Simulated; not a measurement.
## Electric field gradients in PtSe₂ under strain

The cell is a structure deposited in the COD, relaxed with PBE at fixed cell and then changed (z compressed by 3 %, ions relaxed).

```
Pt Se
1.0
     3.72780    0.00000    0.00000
    -1.86390    3.22837    0.00000
     0.00000    0.00000    4.88036
Pt Se
1 2
Direct
  0.00000 0.00000 0.00000
  0.33333 0.66667 0.26663
  0.66667 0.33333 0.73337
```

Atom numbers follow the list; atoms alike are taken as one site, whose name carries the number of the first.

All values are calculated (DFT, PBE, plane waves and PAW, scalar-relativistic, 420 eV cutoff, Γ-centred 14×14×9 k-points, Fermi–Dirac smearing 0.05 eV), not measured.

V_zz is the principal component of the electric field gradient with the largest magnitude, η = (V_xx − V_yy)/V_zz and C_Q = eQV_zz/h.

Problem. Which values are expected at the nuclei?

Solution. 

| site | atoms (order as listed) | first shell | V_xx, V_yy, V_zz (10²¹ V/m²) | η | C_Q (MHz) |
| --- | --- | --- | --- | --- | --- |
| Pt | 1 | 6 Se at 2.52 Å | -4.36, -4.36, 8.72 | 0.00 | – |
| Se | 2, 3 | 3 Pt at 2.52 Å; also 3 Se at 3.13 Å | 1.19, 1.19, -2.39 | 0.00 | – |

An axis of threefold or higher order runs through Pt and Se, so V_zz lies along it and η is zero.

Pt, Se have no stable isotope with a ground-state quadrupole moment in the table, so no C_Q is given.

The run finds no gap above 0.1 eV (a metal, or nearly one), so the gradients can move by 10 % or more with the k-mesh. Spin–orbit coupling is left out, which by the program's warning shifts gradients at and beside heavy atoms such as Pt by some per cent, and by up to a factor of two. At this changed cell the PBE pressure is 6 GPa.

The relaxation (4 steps) took 31 s of wall time (30 s of CPU time) and 0.66 GiB at its peak, on 1 thread of Intel Xeon Platinum 8488C (Sapphire Rapids) (x86_64; 16 cores open to the job, memory cap 3.0 GiB, no GPU), a shared host with a load of 0.3 a core.
